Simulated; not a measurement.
TiPbO$_{3}$ (P4mm), relaxed and computed with several functionals (plane waves, PAW).

```tsv
functional	a (Å)	c (Å)	V (Å³/atom)	gap (eV)	ΔH_f (eV/atom)
LDA	3.855	4.054	12.05	1.57	-2.44
r²SCAN	3.843	4.485	13.25	2.16	-2.51
PBE	3.839	4.783	14.10	1.98	-2.30
PBEsol	3.859	4.270	12.72	1.71	-2.34
```

Relaxed far from the usual cell of the phase: TiPbO3, P4mm (Ti on 1b, Pb on 1a, O on 2c, O on 1b) with r²SCAN; TiPbO3, P4mm (Ti on 1b, Pb on 1a, O on 2c, O on 1b) with PBE. All cells were relaxed under the symmetry of their starts (and spin orders); stability against distortions was not tested throughout. Rows with no word on spin ran without spin polarisation. Spin–orbit coupling is left out wherever it is not named.

Potentials: the earlier of the program's two PAW sets. The files were generated under PBE; for other functionals the program regenerates the frozen cores, and for LDA and PBEsol the local potential too.

The program is a plane-wave DFT code.

Formation energies count from the lowest solids of the elements computed at the same level, not from gases.
